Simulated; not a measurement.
TiS2:
```
TiS2
1.0
    3.41483     0.00000     0.00000
   -1.70742     2.95733     0.00000
    0.00000     0.00000     5.78888
Ti S
1 2
Direct
  0.00000   0.00000   0.00000
  0.33333   0.66667   0.24214
  0.66667   0.33333   0.75786
```

Cartesian axes are those of the cell as given.

### Question
Give the high-frequency dielectric tensor and the Born effective charge tensors of the independent atoms from DFPT, plane-wave PAW r²SCAN+D4.

### Answer

ε∞:
```
19.9  0.00  0.00
0.00  19.9  0.00
0.00  0.00  7.41
```
Z* of atom 1 (Ti), rows: field, columns: displacement, in e:
```
8.05  0.00  0.00
0.00  8.05  0.00
0.00  0.00  1.95
```
Z* of atom 2 (S), rows: field, columns: displacement, in e:
```
-4.03   0.00   0.00
 0.00  -4.03   0.00
 0.00   0.00  -0.97
```

Static charges for comparison (Bader): Ti1 +1.86, S2 -0.93 e. Born charges measure polarisation by displacement and can exceed these by far.

Space group P-3m1 (CdI2 type). Symmetry was held in the r²SCAN+D4 relaxation. No spin polarisation was allowed.

Potentials: the later of the program's two PAW sets.
